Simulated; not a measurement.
WS₂:
```
WS2
1.0
    3.20019     0.00000     0.00000
    0.00000     5.72048     0.00000
    0.00000     0.00000    33.00000
W S
2 4
Cartesian
  2.40014   1.13658  16.57127
  0.80005   4.58390  16.42873
  0.80005   0.48404  18.24431
  2.40014   3.31727  17.82936
  2.40014   5.23644  14.75569
  0.80005   2.40321  15.17064
```
Free-standing layer in the xy plane with vacuum along z and no interaction between images.

Relaxed with PBE.

Problem. All from DFT-PBE with PAW potentials, unless another level is named. Give the dynamical stability at Γ.

Solution. no clearly imaginary mode.

Problem. Give the highest zone-centre frequency.

Solution. 425 cm⁻¹.

Space group P2_1/m (1T′-type). The layer was typed in or built on a layer type; whether it exists free-standing was not checked. The PBE relaxation kept the symmetry of its start. The run is not spin-polarised. As this level gives no gap, phonon frequencies hold no LO–TO term and depend on the k-mesh and smearing (Fermi–Dirac, 0.1 eV here). Scalar-relativistic: spin–orbit coupling is off unless named, which matters more the heavier the elements.

Potentials: the later of the program's two PAW sets.
